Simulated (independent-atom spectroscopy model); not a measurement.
**Data sheet for HoBRh₃ from an independent-atom model**

Density 11.248 g/cm³ (from a cell in the Crystallography Open Database); formula mass 484 g/mol; mass fractions Ho 34.0 %, B 2.2 %, Rh 63.7 %.

**X-ray optical constants.** Computed refractive index n = 1 − δ + iβ (Henke tables, independent atoms, no near-edge structure). The attenuation length counts photoabsorption alone, and no critical angle is given where β exceeds 0.3 δ.

```
hν (eV)          δ          β  attenuation length (μm)  critical angle (°)
   52.5  9.277e-02  1.911e-01                  0.00983                   –
  183.3  1.679e-02  8.453e-03                   0.0637                   –
    321  3.960e-03  3.360e-03                   0.0915                   –
  676.8  2.771e-03  1.782e-03                   0.0818                   –
  929.7  1.685e-03  6.872e-04                    0.154                   –
 4510.8  9.420e-05  1.820e-05                     1.20               0.786
   8740  2.495e-05  2.411e-06                     4.68               0.405
  12500  1.262e-05  8.490e-07                     9.30               0.288
17479.3  6.424e-06  2.461e-07                     22.9               0.205
```

The total electron density is 2.89 per Å³.

**Photoelectron survey.** Simulated survey. Each area is atoms × Dirac-Hartree-Slater cross section × dipole angular factor (unpolarised light) × TPP-2M mean free path, with flat transmission and tabulated elemental binding energies, so there are no chemical shifts. The TPP-2M gap parameter is set to 0, which shortens the paths if the solid is an insulator. At this photon energy non-dipole terms are ignored and TPP-2M is extrapolated. Listed are full shells bound by more than 14 eV, with kinetic energy above 150 eV and area above 1 % of the strongest (a doublet is listed only if both partners pass the cuts on binding and kinetic energy, and then whole if its stronger partner passes 1 %); Auger lines and the 2s levels of N, O and F are left out, and shallow levels are bands in real solids.

Conditions: photon energy 2984.3 eV, 60° between source and analyser.

```
binding energy (eV)  assignment  relative intensity
               24.1    Ho 5p3/2                 3.0
               30.8    Ho 5p1/2                 1.6
               47.3    Rh 4p3/2                14.6
               49.3       Ho 5s                 1.7
               50.5    Rh 4p1/2                 7.8
               81.4       Rh 4s                 8.9
              160.0       Ho 4d                40.7
              188.0        B 1s                 1.1
              307.2    Rh 3d5/2                45.9
              308.2    Ho 4p3/2                21.6
              311.9    Rh 3d3/2                32.1
              343.5    Ho 4p1/2                10.9
              432.4       Ho 4s                 9.0
              496.5    Rh 3p3/2                82.9
              521.3    Rh 3p1/2                43.7
              628.1       Rh 3s                39.8
             1351.0    Ho 3d5/2               100.0
             1392.0    Ho 3d3/2                70.0
             1741.0    Ho 3p3/2                52.1
             1923.0    Ho 3p1/2                22.0
             2128.0       Ho 3s                13.4
```

**Electron mean free paths.** Computed with TPP-2M (inelastic) and free-atom Dirac partial waves (elastic, transport); the effective attenuation length for overlayers is L = λ(1 − 0.738 ω) with albedo ω = λ/(λ + λ_tr). The TPP-2M gap parameter is set to 0, which shortens the paths if the solid is an insulator. Both formulas are extrapolated above 2 keV.

TPP-2M valence count per formula unit: 39; free-electron plasmon energy 27.4 eV.

```tsv
energy (eV)	inelastic λ (nm)	elastic (nm)	transport (nm)	albedo	attenuation length (nm)
200	0.538	0.292	1.00	0.349	0.400
269	0.626	0.344	1.14	0.355	0.462
500	0.916	0.478	1.66	0.355	0.676
560	0.989	0.506	1.84	0.350	0.733
1000	1.49	0.678	3.22	0.317	1.14
1200	1.71	0.745	3.97	0.301	1.33
2000	2.53	0.975	7.35	0.256	2.05
8000	7.80	2.19	51.3	0.132	7.04
```

**X-ray fluorescence.** Calculated with the Sherman equation for a thick sample under monochromatic light: primary fluorescence only, ideal detector. Only a fixed set of main lines is modelled (Kα, Kβ; from Sc Lℓ, Lη, Lα, Lβ1-4,6,15, Lγ1-3; from Gd Mα and Mβ, which are rough), and Siegbahn partners within 80 eV are merged at their weighted mean. Lines under 1 keV or 0.3 % are left out.

Conditions: 15 keV photons, incidence 30°, take-off 60° from the surface.

```
energy (keV)  assignment  relative intensity  depth (μm)
       1.348    Ho Mα1,2                 1.6        0.30
       1.388       Ho Mβ                0.47        0.23
       2.696    Rh Lα1,2                 6.6        0.69
       2.834      Rh Lβ1                 2.7        0.77
       2.906    Rh Lβ3,4                 1.4        0.81
       3.001   Rh Lβ2,15                0.55        0.87
       5.943       Ho Lℓ                 3.4         1.7
       6.716    Ho Lα1,2               100.0         2.1
       6.790       Ho Lη                 1.6         2.2
       7.471      Ho Lβ4                13.2         2.6
       7.526      Ho Lβ1                75.5         2.6
       7.635      Ho Lβ6                 1.3         2.7
       7.653      Ho Lβ3                19.0         2.7
       7.910   Ho Lβ2,15                22.6         2.8
       8.757      Ho Lγ1                13.6         2.7
       9.072    Ho Lγ2,3                 7.6         2.6
```

The depth is the 1/e sampling depth of each line in this geometry.
